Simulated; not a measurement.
ZnGa$_{2}$Te$_{4}$:
```
ZnGa2Te4
1.0
   -3.03351     3.03351     6.01146
    3.03351    -3.03351     6.01146
    3.03351     3.03351    -6.01146
Zn Ga Te
1 2 4
Cartesian
  0.00000   0.00000   0.00000
  0.00000   0.00000   6.01146
  3.03351   0.00000   3.00573
  1.60287  -1.41469   7.61428
  1.61882   1.43064  -1.60282
  1.43064   4.44820   1.60282
  1.41469   1.60287   4.40864
```

Relaxed with PBE. Special points in fractions of this cell's reciprocal vectors: Γ (0.000, 0.000, 0.000); X (0.000, 0.000, 0.500); P (0.250, 0.250, 0.250); N (0.000, 0.500, 0.000); M (0.500, 0.500, -0.500); S (0.314, 0.686, -0.314); S0 (-0.314, 0.314, 0.314); R (-0.127, 0.127, 0.500); G (0.500, 0.500, -0.127).

Task: List the band energies nearest the valence-band maximum at these points for DFT-PBE with PAW potentials.

Result: In eV from the valence-band maximum; about four levels below and three above (degenerate sets whole), none deeper than 8.9 eV; points with the same levels are listed once.

```tsv
k	below	above
Γ	-1.93 -1.93 -0.07 0.00 0.00	1.03 1.63 2.26
X	-1.05 -0.63 -0.61 -0.47	1.10 1.33 2.76
P	-1.06 -1.03 -0.62 -0.60	1.63 1.70 2.37
N	-1.76 -1.38 -1.09 -0.59	2.24 2.50 3.22
M	-1.45 -1.45 -0.92 -0.92	1.17 1.23 2.22 2.22
S	-1.65 -1.46 -0.82 -0.59	1.65 2.39 2.87
R	-1.14 -0.87 -0.70 -0.62	1.40 1.65 3.12
```

Space group I-4. The workflow started from a Materials Project entry (that database holds measured and hypothetical structures alike); the Crystallography Open Database copy checked does not list it. Whether it is the stable phase at ambient conditions was not checked. The PBE relaxation kept the symmetry of its start; its stability against distortions is not shown here. Spin–orbit coupling is left out wherever it is not named.

Potentials: the later of the program's two PAW sets.
